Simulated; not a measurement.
An input:

Input:
```yaml
crystal:
  lattice:
    - [5.8529427614, 0.0, 0.0]
    - [-2.9264713807, 5.0687971183, 0.0]
    - [0.0, 0.0, 4.4533460638]
  atoms:
    - { symbol: Rb, position: [0.0, 0.0, 0.0] }
    - { symbol: Au, position: [0.6666666667, 0.3333333333, 0.0] }
    - { symbol: Au, position: [0.3333333333, 0.6666666667, 0.0] }
    - { symbol: Au, position: [0.5, 0.0, 0.5] }
    - { symbol: Au, position: [0.5, 0.5, 0.5] }
    - { symbol: Au, position: [0.0, 0.5, 0.5] }
kpoints:
  mp_grid: { grid: [8, 8, 9] }
hamiltonian:
  xc: r2scan
  pseudopotentials: { kind: paw }
scf:
  occupations: { method: gaussian, width: 0.1 }
relax:
  f_tol: 0.01
  max_steps: 60
  cell: { stress_tol: 0.008 }
output: { eigenvalues: true }
```

Task: How many symmetry operations and irreducible k-points will the run report?

Result: 24 operations, 50 of 576 k-points.

Task: With a cutoff of 500 eV, how many plane waves at Γ?

Result: 3401.

It took around 5 core-minutes (rough) on shared server cores.

Space group P6/mmm. The workflow started from a Materials Project entry (that database holds measured and hypothetical structures alike); the Crystallography Open Database files this formula in space group No. 191, but the cells were not matched. Whether it is the stable phase at ambient conditions was not checked. The cell was relaxed with r²SCAN under the symmetry of its start; its stability against distortions is not shown here. Spin–orbit coupling is left out wherever it is not named.

Potentials: the later of the program's two PAW sets.

The program is a plane-wave DFT code.
